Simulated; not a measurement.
Alloying TiC with Sn

These are results of DFT PBE, scalar-relativistic, plane waves, PAW, not measurements. (420 eV cutoff, 8×8×8 k-mesh, Gaussian smearing of 0.10 eV, no spin polarisation)

Reference structure (relaxed):

```xyz
8
Lattice="4.3328 0.0000 0.0000 0.0000 -4.3328 0.0000 0.0000 0.0000 -4.3328" Properties=species:S:1:pos:R:3 pbc="T T T"
Ti    0.0000    0.0000    0.0000
Ti    2.1664   -2.1664    0.0000
Ti    2.1664    0.0000   -2.1664
Ti    0.0000   -2.1664   -2.1664
C     2.1664    0.0000    0.0000
C     0.0000   -2.1664    0.0000
C     0.0000    0.0000   -2.1664
C     2.1664   -2.1664   -2.1664
```

Sn takes some of the 4 C sites (atoms counted from 1 in the order above); cell and atoms are relaxed within the symmetry of each ordered start. In these cells symmetry holds every atom in place, which can leave the energies too high. The mixing energy is per mixed site over the two end members in this structure and cell, which needn't be the stable phases, so a gain doesn't show that the mixture is stable. These are small ordered cells, not random alloys.

End members: TiC at 10.17 Å³/atom and TiSn at 21.97 Å³/atom.

Task: Do C and Sn mix with a gain or a cost in energy here?

Result: With a cost in all cells computed: 1769.6 meV/site at x = 0.250 (sites 5), 1914.2 meV/site at x = 0.500 (sites 6 7), 1196.1 meV/site at x = 0.750 (sites 5 6 7).

Task: How well does Vegard's rule hold for the volume?

Result: The excess over the straight line is +1.82 % at x = 0.250, +2.57 % at x = 0.500, +1.90 % at x = 0.750.

Cost: 5 runs of about 6.5 core-minutes in all, on Arm Neoverse V1 (shared hosts).